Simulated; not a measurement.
The slice is one period of a {100} plane through atoms; its size isn't given.

All values below come from r2SCAN (plane waves to 500 eV, PAW, scalar-relativistic). Inside the PAW spheres the values are not all-electron values, and peaks at nuclei hang on which shells count as valence.

```
|@@@@%#*+=-:.     .:-=+*#%@@@|
|@@@%##*+=-:.     .:-=+*##%@@|
|@@%%#*+=-::.     .::-=+*#%%@|
|%%##*++=-:..     ..:-=++*##%|
|###*++=--:.       .:--=++*##|
|***++=--:..       ..:--=++**|
|+++==--::..       ..::--==++|
|===---::....:::::....::---==|
|---:::....:-==+==-:....:::--|
|::::.....:-++***++-:.....:::|
|.....   .-+*#####*+-.   ....|
|        :=+#%%%%%#+=:       |
|        :=*#%%@%%#*=:       |
|        :+*#%@@@%#*+:       |
|        :=*#%%@%%#*=:       |
|        :=+#%%%%%#+=:       |
|.....   .-+*#####*+-.   ....|
|::::.....:-++***++-:.....:::|
|---:::....:-==+==-:....:::--|
|===---::....:::::....::---==|
|+++==--::..       ..::--==++|
|***++=--:..       ..:--=++**|
|###*++=--:.       .:--=++*##|
|%%##*++=-:..     ..:-=++*##%|
|@@%%#*+=-::.     .::-=+*#%%@|
|@@@%##*+=-:.     .:-=+*##%@@|
|@@@@%#*+=-:.     .:-=+*#%@@@|
|@@@@%#*+=-:.     .:-=+*#%@@@|
```
Scale: ten equal steps from -1.17 (start of ' ') to 1.15 (end of '@'), in the order ' .:-=+*#%@'. Values: log₁₀ of the valence density in e/Å³. The map has 28 points along u (one character each, u = 0 at the left) and 28 along v (v = 0 in the bottom row). The scale is logarithmic, as a density can span decades between atoms and voids.

```
|xxxx888886520000025688888xxx|
|xxxx888876420000024678888xxx|
|xxx88888764200000246788888xx|
|8888888875310000013578888888|
|8888888764100000001467888888|
|8888887642000000000246788888|
|8888876420000000000024678888|
|8877764200000010000002467778|
|6666542000002454200000245666|
|5544310000147999741000013445|
|222210000048xxxxx84000001222|
|10000000027xxxxxxx7200000000|
|00000000059xxxxxxx9500000000|
|00000000159xxxxxxx9510000000|
|00000000059xxxxxxx9500000000|
|10000000027xxxxxxx7200000000|
|222210000048xxxxx84000001222|
|5544310000147999741000013445|
|6666542000002454200000245666|
|8877764200000010000002467778|
|8888876420000000000024678888|
|8888887642000000000246788888|
|8888888764100000001467888888|
|8888888875310000013578888888|
|xxx88888764200000246788888xx|
|xxxx888876420000024678888xxx|
|xxxx888886520000025688888xxx|
|xxxx888886521000125688888xxx|
```
Scale: ten equal steps from 0.01 (start of '0') to 0.91 (end of '9'), in the order '0123456789'. Values: electron localisation function (ELF). The map has 28 points along u (one character each, u = 0 at the left) and 28 along v (v = 0 in the bottom row). Points within 0.4 Å of a nucleus are blanked (x), as the pseudised field means little there.

Q: Which relaxed crystal do these maps come from?
A. hypothetical FeGe (rock salt)
B. LiF (rock salt)
C. NaF (rock salt)
D. TaN (rock salt)

A: B, LiF (rock salt). Atoms on the slice: F at (0.00, 0.00); Li at (0.50, 0.50)

All were relaxed with their symmetry unable to fall. FeGe was placed on the rocksalt prototype; in this space group it isn't among the measured cells at hand, so it is a hypothetical phase, unless it forms under other conditions; the measured ambient cells at hand have space group No. 198. Relaxed FeGe ends ferromagnetic. Spin-orbit coupling is left out. TaN is run without spin polarisation. This is a high-temperature form of TaN. Other magnetic orders were not checked, so this need not be the ground state. (This holds for the magnetic or f-shell members.)
